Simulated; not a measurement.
In plane-wave PAW r²SCAN, Re in the dhcp (α-La type) structure (P6_3/mmc) relaxes to a = 2.759 Å, c = 8.909 Å. Re on 2a has 12 nearest neighbours from 2.74 Å (cuboctahedral); Re on 2c has 12 nearest neighbours from 2.74 Å (anticuboctahedral).

Electronic character: metallic (no gap).

The workflow started from a Materials Project entry (that database holds measured and hypothetical structures alike). Its sites differ from those of the usual phase in this space group: another stacking or structure type. The cell was relaxed with r²SCAN under the symmetry of its start; whether a distortion lowers the energy is not shown. The run is not spin-polarised. Axis ratios of metals converge slowly with the k-mesh, so a and c are less sure than the volume. Scalar-relativistic: spin–orbit coupling is off unless named, which matters more the heavier the elements.

Potentials: the earlier of the program's two PAW sets. The files were generated under PBE; for other functionals the program regenerates the frozen cores, and for LDA and PBEsol the local potential too.
